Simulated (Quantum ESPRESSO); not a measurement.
BPO4 (changed cell): field gradients at the nuclei

```yaml
crystal:
  lattice:
    - [-2.19364, 2.19364, 3.26026]
    - [2.19364, -2.19364, 3.26026]
    - [2.19364, 2.19364, -3.26026]
  atoms:
    - { symbol: B, position: [0.25000, 0.75000, 0.50000] }
    - { symbol: P, position: [0.00000, 0.00000, 0.00000] }
    - { symbol: O, position: [0.27054, 0.38690, 0.40341] }
    - { symbol: O, position: [0.61310, 0.01651, 0.88364] }
    - { symbol: O, position: [0.98349, 0.86713, 0.59659] }
    - { symbol: O, position: [0.13287, 0.72946, 0.11636] }
```
The cell was made here from a computed Materials Project entry: strained by -2 % along the unique axis and by +1 % across it, atoms relaxed (PBE without dispersion, pw.x of a modified build of Quantum ESPRESSO, symmetry kept). The parent is BPO4 in I-4; whether this form has been observed was not checked. Stability against distortions was not tested.

Computed: field gradients by the PAW reconstruction of the field gradient on a scalar-relativistic PBE ground state (Quantum ESPRESSO, JTH datasets), 22.5 Ha, k-mesh 7×7×7 through Γ.

```csv
site,site symmetry,Vzz (a.u.),η_Q,∣C_Q∣ (MHz)
B (atom 1),-4,under 0.02,–,under 0.19 (¹¹B)
P (atom 2),-4,under 0.02,–,–
"O (atoms 3, 4, 5, 6)",1,1.259,0.34,7.57 (¹⁷O)
```

Quadrupole moments taken as inputs (sizes, barn, from the tables of PySCF and pymatgen): ¹¹B 0.0406, ¹⁷O 0.0256.

Principal values are ordered |Vxx| ≤ |Vyy| ≤ |Vzz|, η = (Vxx − Vyy)/Vzz, and C_Q = eQVzz/h is given by its size. Cores are frozen. Against all-electron runs on small test molecules, this scheme's |Vzz| missed by −2 to +6 % on O. The structure is static (0 K, no zero-point motion).
